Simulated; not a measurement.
A generated cell, not matched to a known phase here, of SiGe2: I-4m2 (No. 119), tI12; a = b = 3.995 Å, c = 16.956 Å, α = β = γ = 90.00°; Ge 4e (0.000, 0.000, 0.336); Ge 2a (0.000, 0.000, 0.000); Si 4f (0.500, 0.000, 0.082); Ge 2c (0.000, 0.500, 0.250). Level of theory: PBE (plane waves to 420 eV, PAW, scalar-relativistic). Element references, the lowest calculated here: Ge (Fd-3m), Si (Fd-3m).

Total energies (eV/atom, σ → 0; comparable only within this code, potentials and settings):

| phase | E (eV/atom) |
|---|---|
| SiGe2 (I-4m2) | -3075.239 |
| Ge (Fd-3m) | -4294.984 |
| Si (Fd-3m) | -635.810 |

What is the formation energy of this I-4m2 form of SiGe2 from the elements?

E_f = -3075.239 − [1 × (-635.810) + 2 × (-4294.984)] / 3 = 0.02 eV/atom.

With only the two elements as competing phases, the energy above the hull is this same 0.02 eV/atom: SiGe2 → 2 Ge + Si (Ge Fd-3m, Si Fd-3m) releases that much. A lower structure of this composition may exist.

This is the hull of the energies calculated here, no anion corrections; phases that were not calculated are missing from it. Values are rounded to 0.01 eV/atom. Not shown to be the ambient phase of their composition (a lower form may be missing, and a cell relaxed within its start's symmetry can be a saddle point): SiGe2 (I-4m2). The compounds carry no spin polarisation.
